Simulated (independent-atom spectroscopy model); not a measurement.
## Ion backscattering of Cs₄P₂PdSe₈

Material: Cs₄P₂PdSe₈, density 4 g/cm³ (from a DFT-relaxed cell). Simulated ion backscattering from a thin film (Rutherford cross sections with L'Ecuyer screening, mean atomic weights, no energy loss or resonances); ideal resolution, and atoms about as light as the ion give no peak.

Conditions: 2 MeV ⁴He ions, scattering angle 150°.

| energy (keV) | assignment | relative intensity | kinematic factor | cross section (b/sr) |
| --- | --- | --- | --- | --- |
| 1231 | P | 3.6 | 0.6156 | 0.325 |
| 1655 | Se | 76.6 | 0.8275 | 1.70 |
| 1738 | Pd | 17.5 | 0.8690 | 3.12 |
| 1787 | Cs | 100.0 | 0.8937 | 4.45 |

Question: How do the shares of the listed intensity compare with the atomic fractions?

Answer: Cs: 50.6 % of the intensity, 26.7 % of the atoms; Se: 38.7 % of the intensity, 53.3 % of the atoms; Pd: 8.9 % of the intensity, 6.7 % of the atoms; P: 1.8 % of the intensity, 13.3 % of the atoms. The Rutherford cross section grows roughly as Z².
